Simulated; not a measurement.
A: ZrCu$_{5}$ (space group F-43m), a = 6.7886 Å, b = 6.7886 Å, c = 6.7886 Å, α = 90.00°, β = 90.00°, γ = 90.00°
B: Ca$_{3}$GeO (anti-perovskite), a = b = c = 4.670 Å, α = β = γ = 90.00°
C: RhSb$_{3}$ (space group Im-3), a = 9.2477 Å, b = 9.2477 Å, c = 9.2477 Å, α = 90.00°, β = 90.00°, γ = 90.00°
D: AlN (rock salt), a = 4.045 Å, b = 4.045 Å, c = 4.045 Å, α = 90.00°, β = 90.00°, γ = 90.00°
E: hypothetical Ga (diamond), a = b = c = 5.7579 Å, α = β = γ = 90.00°

Scan: energy against volume (even scaling of the relaxed cell, symmetry kept). One method and one kind of scan serve all of them; meshes and ranges differ. AlN was started from a generated Pnma cell and relaxed into rock salt; in this space group it isn't among the measured cells at hand, so whether it has been observed is unchecked; the measured ambient cells at hand have space group No. 186 or 216. All were relaxed with their symmetry unable to fall. At this level the bands of Ca3GeO touch or barely overlap. At this level the bands of RhSb3 touch or barely overlap; measurements give the solid a gap. Ga was placed on the diamond prototype; in this space group it isn't among the measured cells at hand, so it is a hypothetical phase, unless it forms under other conditions. RhSb3 is run without spin polarisation. Spin-orbit coupling is left out. The relaxation of AlN began in Pnma and ended in this group. ZrCu5 is run without spin polarisation.

**Question.** Rank these by bulk modulus (fitted) (lowest first), as PBEsol (plane waves to 420 eV, PAW, scalar-relativistic) gives it.

**Answer.** E (42.6 GPa), B (63.2 GPa), C (100 GPa), A (159 GPa), D (262 GPa)

(A scan under strain: stresses follow from slopes of the energy per volume, elastic moduli from its curvatures.)
